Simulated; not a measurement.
LiBeSb in space group P6_3mc (No. 186; Li on 2a, Be on 2b, Sb on 2b) at seven volumes, DFT-PBE with PAW potentials, shape and atoms relaxed at each. One row is withheld.

| V (Å³/atom) | P (GPa) | gap on the k-mesh (eV) |
|---|---|---|
| 15.431 | 6.38 | 0.79 |
| 15.940 | 3.93 | 0.83 |
| 16.449 | 1.81 | 0.86 |
| 16.958 | 0.00 | 0.89 |
| 17.466 | -1.56 | 0.91 |
| 17.975 | -2.91 | 0.92 |
| 18.484 | ? | ? |

Task: Fit the shown pressures and predict the withheld one.

Result: P = (3/2)B₀(x^(7/2) − x^(5/2))[1 + (3/4)(B′ − 4)(x − 1)] with x = (V₀/V)^(2/3). Least squares on the six rows gives V₀ = 16.958 Å³/atom, B₀ = 56.1 GPa, B′ = 3.97. At V = 18.484, x = 0.9442 and P = -4.07 GPa. The run itself gave -4.06 GPa.

Task: Do the same for the gap.

Result: A parabola in y = ln(V/V₀) gives E_g = 0.89 + (0.8)y + (-3)y² eV; at y = 0.0862 that is 0.93 eV. The run gave 0.95 eV.

The first step of the workflow began from a Materials Project structure, measured or hypothetical; the Crystallography Open Database files this formula in space group No. 186, but the cells were not matched. Whether it is the stable phase at ambient conditions was not checked. The PBE relaxation kept the symmetry of its start; whether a distortion lowers the energy is not shown. Spin–orbit coupling is left out wherever it is not named.

Potentials: the later of the program's two PAW sets.
